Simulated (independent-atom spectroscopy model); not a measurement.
## X-ray reflectivity of TiN / Si

Model calculation of the specular X-ray reflectivity by Parratt recursion with Névot-Croce roughness and Henke factors; no beam divergence or background; θ is the grazing angle of incidence, not 2θ. Photon energy 17479.3 eV; layers from the top.

```csv
layer,density (g/cm³),thickness (nm),roughness of its top (nm)
TiN,5.19,2.34,0.78
Si,2.33,substrate,0.41
```

(θ (°), log₁₀ R): (0.100, -0.03), (0.150, -1.20), (0.200, -1.64), (0.250, -1.96), (0.300, -2.25), (0.350, -2.52), (0.400, -2.78), (0.450, -3.06), (0.500, -3.34), (0.550, -3.64), (0.600, -3.97), (0.650, -4.32), (0.700, -4.70), (0.750, -5.11), (0.800, -5.48), (0.850, -5.72), (0.900, -5.81), (0.950, -5.84), (1.000, -5.88), (1.050, -5.96), (1.100, -6.06), (1.150, -6.18), (1.200, -6.33), (1.250, -6.49), (1.300, -6.65), (1.350, -6.82), (1.400, -7.00), (1.450, -7.17), (1.500, -7.34), (1.550, -7.51), (1.600, -7.67), (1.650, -7.84), (1.700, -8.01), (1.750, -8.18), (1.800, -8.35), (1.850, -8.53), (1.900, -8.70), (1.950, -8.88)

The reflectivity stays below one half from 0.15° on. Away from its ends the grid shows no minima deeper than 0.02 in log₁₀ R, and log₁₀ R is -8.9 at 1.95°.
